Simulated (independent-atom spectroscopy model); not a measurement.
## Ba₂NiWO₆: photoelectron survey

Material: Ba₂NiWO₆, density 7.763 g/cm³ (from a cell in the Crystallography Open Database). Simulated survey. Each area is atoms × Dirac-Hartree-Slater cross section × dipole angular factor (unpolarised light) × TPP-2M mean free path, with flat transmission and tabulated elemental binding energies, so there are no chemical shifts. The TPP-2M gap parameter is set to 0, which shortens the paths if the solid is an insulator. Listed are full shells bound by more than 14 eV, with kinetic energy above 150 eV and area above 1 % of the strongest (a doublet is listed only if both partners pass the cuts on binding and kinetic energy, and then whole if its stronger partner passes 1 %); Auger lines and the 2s levels of N, O and F are left out, and shallow levels are bands in real solids.

Input settings:

```yaml
task: "xps"
elements: ["Ba", "Ni", "W", "O"]
counts: [2, 1, 1, 6]
density: 7.763   # g/cm^3
photon_energy: 1486.7   # eV
source_analyser_angle: 45   # deg
valence_electrons: 56
tpp_gap_parameter: 0.0   # eV
```

Conditions: photon energy 1486.7 eV, 45° between source and analyser.

```
binding energy (eV)  assignment  relative intensity
               14.8    Ba 5p3/2                 2.5
               17.0    Ba 5p1/2                 1.3
               30.3       Ba 5s                 1.2
               31.4     W 4f7/2                18.5
               33.6     W 4f5/2                14.5
               36.8     W 5p3/2                 2.5
               45.3     W 5p1/2                 1.1
               66.2    Ni 3p3/2                 4.5
               68.0    Ni 3p1/2                 2.4
               75.6        W 5s                 1.1
               89.9    Ba 4d5/2                21.9
               92.6    Ba 4d3/2                15.1
              110.8       Ni 3s                 2.5
              178.6    Ba 4p3/2                15.5
              192.0    Ba 4p1/2                 7.6
              243.5     W 4d5/2                28.2
              253.5       Ba 4s                 5.9
              255.9     W 4d3/2                19.5
              423.6     W 4p3/2                13.1
              490.4     W 4p1/2                 5.0
              532.0        O 1s                37.5
              594.1        W 4s                 3.8
              780.5    Ba 3d5/2               100.0
              795.7    Ba 3d3/2                68.3
              852.7    Ni 2p3/2                24.6
              870.0    Ni 2p1/2                12.5
             1008.6       Ni 2s                 6.8
             1063.0    Ba 3p3/2                32.1
             1137.0    Ba 3p1/2                13.1
             1293.0       Ba 3s                 6.1
```

Problem. How do the shares of the listed intensity compare with the atomic fractions?

Solution. Ba: 59.4 % of the intensity, 20.0 % of the atoms; W: 22.0 % of the intensity, 10.0 % of the atoms; Ni: 10.9 % of the intensity, 10.0 % of the atoms; O: 7.7 % of the intensity, 60.0 % of the atoms. Subshell cross sections and mean free paths differ from peak to peak.
